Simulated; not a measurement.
TaRu:
```cif
data_RuTa
_chemical_formula_sum 'Ta1 Ru1'
_space_group_name_H-M_alt 'P4/mmm'
_space_group_IT_number 123
_space_group_name_Hall '-P 4 2'
_cell_length_a 3.05622
_cell_length_b 3.05622
_cell_length_c 3.42403
_cell_angle_alpha 90.000
_cell_angle_beta 90.000
_cell_angle_gamma 90.000
loop_
_atom_site_label
_atom_site_type_symbol
_atom_site_symmetry_multiplicity
_atom_site_Wyckoff_symbol
_atom_site_fract_x
_atom_site_fract_y
_atom_site_fract_z
_atom_site_occupancy
Ta1 Ta 1 d 0.50000 0.50000 0.50000 1
Ru1 Ru 1 a 0.00000 0.00000 0.00000 1
```

Relaxed with PBE.

**Question.** Tabulate the valence density and the electron localisation function along the shortest Ru–Ru contact (3.06 Å), PBE in a plane-wave PAW code.

**Answer.** 

| distance from Ru (Å) | density (e/Å³) | ELF |
|---|---|---|
| 0.31 | 9.01 | 0.52 |
| 0.46 | 6.87 | 0.64 |
| 0.61 | 4.23 | 0.60 |
| 0.76 | 2.08 | 0.44 |
| 0.92 | 0.89 | 0.24 |
| 1.07 | 0.47 | 0.16 |
| 1.22 | 0.33 | 0.21 |
| 1.38 | 0.28 | 0.32 |
| 1.53 | 0.27 | 0.37 |
| 1.68 | 0.28 | 0.32 |
| 1.83 | 0.33 | 0.21 |
| 1.99 | 0.47 | 0.16 |
| 2.14 | 0.89 | 0.24 |
| 2.29 | 2.08 | 0.44 |
| 2.44 | 4.23 | 0.60 |
| 2.60 | 6.87 | 0.64 |
| 2.75 | 9.01 | 0.52 |

The density is the valence pseudo-density with augmentation charge, so density and ELF within about 1 Å of a nucleus are not all-electron values.

The first step of the workflow began from a Materials Project structure, measured or hypothetical; the Crystallography Open Database files this formula in space group No. 123, but the cells were not matched. Whether it is the stable phase at ambient conditions was not checked. The PBE relaxation kept the symmetry of its start; of distortions, only those at the zone centre were tested. No spin polarisation was allowed. Scalar-relativistic: spin–orbit coupling is off unless named, which matters more the heavier the elements.

Potentials: the later of the program's two PAW sets.
